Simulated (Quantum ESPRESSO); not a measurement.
Field gradients of LiHF2 from PBE PAW (JTH datasets; density from pw.x of a modified build of Quantum ESPRESSO, gradients reconstructed from it by a script). The input of pw.x:

```
&CONTROL
  calculation = 'scf'
  prefix = 'x'
  pseudo_dir = './pseudo'
  outdir = './out'
  tprnfor = .true.
/
&SYSTEM
  ibrav = 0
  nat = 4
  ntyp = 3
  ecutwfc = 60
  ecutrho = 240
  occupations = 'fixed'
  nbnd = 13
/
&ELECTRONS
  conv_thr = 1e-11
/
ATOMIC_SPECIES
Li 6.940 Li.GGA_PBE-JTH.UPF
H 1.008 H.GGA_PBE-JTH.UPF
F 18.998 F.GGA_PBE-JTH.UPF
CELL_PARAMETERS angstrom
    2.572969950000    -1.504202000000     0.000000000000
    2.572969950000     1.504202000000     0.000000000000
   -2.552214450000     0.000000000000     4.243536210000
ATOMIC_POSITIONS crystal
Li     0.000000000000     0.000000000000     0.000000000000
H     -0.000000000000    -0.000000000000     0.500000000000
F      0.204191680300     0.204191680300     0.751909618500
F      0.795808319700     0.795808319700     0.248090381500
K_POINTS automatic
9 9 5 0 0 0
```
The cell was made here from a computed Materials Project entry: strained by -2 % along the unique axis and by +1 % across it, atoms relaxed (PBE without dispersion, pw.x of Quantum ESPRESSO, symmetry kept). The parent is LiHF2 in C2/m; whether this form has been observed was not checked. Stability against distortions was not tested.

Vzz is the sum of three terms, each taken along its main axis: the smooth valence density, the ions (nucleus and frozen core) with the augmentation charges of all other spheres, and the all-electron minus smooth density in the atom's own sphere. The split hangs on the datasets.  Cores are frozen. Against all-electron runs on small test molecules, this scheme's |Vzz| missed by −3 to +1 % on H, −6 to +4 % (−29 % in KF) on F.

| site | smooth valence density | ions and other spheres | own sphere | Vzz (a.u.) |
|---|---|---|---|---|
| H (atom 2) | -2.124 | 2.213 | … | … |
| F (atoms 3, 4) | -0.055 | 0.249 | … | … |

Problem. Some entries are withheld; supply them.

Solution. 
- H (atom 2), own sphere: -0.007
- H (atom 2), Vzz (a.u.): 0.082
- F (atoms 3, 4), own sphere: 0.910
- F (atoms 3, 4), Vzz (a.u.): 1.104
